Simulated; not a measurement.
Input:

HfN:
```xyz
4
Lattice="3.1275 0.0000 0.0000 -1.5638 2.7085 0.0000 0.0000 0.0000 5.3910" Properties=species:S:1:pos:R:3 pbc="T T T"
Hf     1.5638     0.9028     4.0433
Hf     0.0000     1.8057     1.3478
N      0.0000     0.0000     0.0000
N      0.0000     0.0000     2.6955
```

This is the PBEsol-relaxed structure.

**Question.** All from PBEsol in a plane-wave PAW code, unless another level is named. Predict the electronic character.

**Answer.** metallic (no gap).

**Question.** Predict the density of states at the Fermi level.

**Answer.** 0.24 states/eV per atom (mean over ±0.08 eV).

**Question.** Predict the formation energy from the elements (no fitted shifts).

**Answer.** -1.85 eV/atom.

**Question.** Next, the gap with spin–orbit coupling?

**Answer.** none (metallic).

Space group P6_3/mmc (NiAs type). The first step of the workflow began from a Materials Project structure, measured or hypothetical; the Crystallography Open Database copy checked does not list it. It is not the phase usual at ambient conditions (space group No. 225). The cell was relaxed with PBEsol under the symmetry of its start; its stability against distortions is not shown here. The run is not spin-polarised. The references are the lowest solids computed at this level, not always the standard phases (solids in place of the gases). Scalar-relativistic: spin–orbit coupling is off unless named, which matters more the heavier the elements.

Potentials: the later of the program's two PAW sets.
